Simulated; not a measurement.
Data:

TePt:
```cif
data_Pt2Te2
_chemical_formula_sum 'Pt2 Te2'
_space_group_name_H-M_alt 'Pmma'
_space_group_IT_number 51
_space_group_name_Hall '-P 2a 2a'
_cell_length_a 3.61077
_cell_length_b 3.53676
_cell_length_c 7.85563
_cell_angle_alpha 90.000
_cell_angle_beta 90.000
_cell_angle_gamma 90.000
loop_
_space_group_symop_operation_xyz
  'x, y, z'
  '-x, -y, -z'
  '-x+1/2, -y, z'
  'x+1/2, y, -z'
  'x+1/2, -y, -z'
  '-x+1/2, y, z'
  '-x, y, -z'
  'x, -y, z'
loop_
_atom_site_label
_atom_site_type_symbol
_atom_site_symmetry_multiplicity
_atom_site_Wyckoff_symbol
_atom_site_fract_x
_atom_site_fract_y
_atom_site_fract_z
_atom_site_occupancy
Pt1 Pt 2 e 0.75000 0.00000 0.13737 1
Te1 Te 2 f 0.25000 0.50000 0.26556 1
```

This is the PBE-relaxed structure.

Q: All from plane-wave PAW PBE, unless another level is named. Estimate the electronic character.

A: metallic (no gap).

Q: Give the formation energy from the elements (no fitted shifts).

A: -0.070 eV/atom.

Q: What about the density of states at the Fermi level?

A: 0.36 states/eV per atom (mean over ±0.08 eV).

The start of the workflow was typed in or built on a structure type; neither database checked (COD, Materials Project) lists it. COD files the formula under space group No. 166, 194. Its standing as an ambient phase is unchecked. Symmetry was held in the PBE relaxation; whether a distortion lowers the energy is not shown. No spin polarisation was allowed. The volume moved by 28 % from the start of the relaxation. The references are the lowest solids computed at this level, not always the standard phases. Scalar-relativistic: spin–orbit coupling is off unless named, which matters more the heavier the elements.

Potentials: the later of the program's two PAW sets.
